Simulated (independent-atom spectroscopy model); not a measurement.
# Core-loss edges of BrNO

Material: BrNO, density 2.741 g/cm³ (from a DFT-relaxed cell). Simulated for a thin specimen: atoms × partial cross section (first Born approximation, Dirac-Hartree-Slater continuum), single scattering, no white lines or giant resonances. Listed are K, p, d and f edges from 35 to 3200 eV; where a pair is split by more than 0.35 of the window only the lower edge is given, and overlap of windows is ignored.

Conditions: 80 keV beam, collection semi-angle 50 mrad, window 200 eV.

| edge (eV) | assignment | relative intensity | cross section (b) |
| --- | --- | --- | --- |
| 69 | Br M4,5 | 100.0 | 329000 |
| 182 | Br M2,3 | 9.7 | 31900 |
| 402 | N K | 2.6 | 8670 |
| 532 | O K | 1.6 | 5100 |
| 1550 | Br L2,3 | 0.49 | 1610 |
